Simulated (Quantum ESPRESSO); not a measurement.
Field gradients of Na3GaF6 from a PBE PAW density (pw.x of a modified build of Quantum ESPRESSO, JTH datasets) with the all-electron reconstruction of Petrilli and co-workers. The input of pw.x:

```
&CONTROL
  calculation = 'scf'
  prefix = 'x'
  pseudo_dir = './pseudo'
  outdir = './out'
  tprnfor = .true.
/
&SYSTEM
  ibrav = 0
  nat = 10
  ntyp = 3
  ecutwfc = 60
  ecutrho = 240
  occupations = 'fixed'
  nbnd = 45
/
&ELECTRONS
  conv_thr = 1e-11
/
ATOMIC_SPECIES
Na 22.990 Na.GGA_PBE-JTH.UPF
Ga 69.723 Ga.GGA_PBE-JTH.UPF
F 18.998 F.GGA_PBE-JTH.UPF
CELL_PARAMETERS angstrom
    0.000000000000     4.097235000000     4.097235000000
    4.097235000000     0.000000000000     4.097235000000
    4.097235000000     4.097235000000     0.000000000000
ATOMIC_POSITIONS crystal
Na     0.750000000000     0.750000000000     0.750000000000
Na     0.250000000000     0.250000000000     0.250000000000
Na     0.500000000000     0.500000000000     0.500000000000
Ga     0.000000000000     0.000000000000    -0.000000000000
F      0.767020000000     0.232980000000     0.232980000000
F      0.232980000000     0.767020000000     0.767020000000
F      0.232980000000     0.767020000000     0.232980000000
F      0.767020000000     0.232980000000     0.767020000000
F      0.232980000000     0.232980000000     0.767020000000
F      0.767020000000     0.767020000000     0.232980000000
K_POINTS automatic
5 5 5 0 0 0
```
Geometry: a computed entry of the Materials Project; it was not checked against measured cells. It is Na3GaF6 in Fm-3m; whether this form has been observed was not checked. Stability against distortions was not tested.

Vzz is the sum of three terms, each taken along its main axis: the smooth valence density, the ions (nucleus and frozen core) with the augmentation charges of all other spheres, and the all-electron minus smooth density in the atom's own sphere. The split hangs on the datasets.  Cores are frozen. Against all-electron runs on small test molecules, this scheme's |Vzz| missed by −6 to +4 % (−29 % in KF) on F.

```csv
site,smooth valence density,ions and other spheres,own sphere,Vzz (a.u.)
"F (atoms 5, 6, 7, 8, 9, 10)",-0.199,0.343,…,…
```

Complete the blanks.


- F (atoms 5, 6, 7, 8, 9, 10), own sphere: 0.660
- F (atoms 5, 6, 7, 8, 9, 10), Vzz (a.u.): 0.804
